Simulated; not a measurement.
Simulated powder pattern, Cu Kα, λ = 1.54184 Å (kinematic, ideal powder, no thermal factors, no anomalous dispersion; the 30 strongest lines at most, above 1 %, up to 2θ = 90°):

```
2θ (°)  I/Imax (%)
------  ----------
15.99          2.8
28.67           64
30.44           44
32.31           47
33.00          7.3
38.30           86
42.31          100
43.73           88
48.54           56
49.33          7.7
50.95           17
58.06          2.1
59.37           20
59.51          2.0
60.83           18
66.56           14
67.62          7.9
68.18          8.3
68.61           11
69.22           10
70.58          9.5
70.97          1.7
72.89           25
74.03           30
75.04          7.0
77.88           31
80.72          3.6
81.98          8.2
82.01          3.4
89.06          1.3
```

The pattern belongs to a structure relaxed with the unnamed program at the PBEsol level (PAW).

Task: Which of these materials gives this?
(A) BP, zinc blende
(B) B, I4_132 (B on 8a)
(C) SiB2Mo2, Cmmm (Si on 2a, Mo on 4j, B on 4i)
(D) BRu, CsCl type

Result: C, SiB2Mo2, Cmmm (Si on 2a, Mo on 4j, B on 4i)

Task: Give the lattice parameters.

Result: a = 3.045 Å, b = 11.084 Å, c = 3.113 Å.

The start of the workflow was typed in or built on a structure type; neither database checked (COD, Materials Project) lists it. Its standing as an ambient phase is unchecked. The PBEsol relaxation kept the symmetry of its start; whether a distortion lowers the energy is not shown. The run is not spin-polarised.

Potentials: the earlier of the program's two PAW sets. The files were generated under PBE; for other functionals the program regenerates the frozen cores, and for LDA and PBEsol the local potential too.
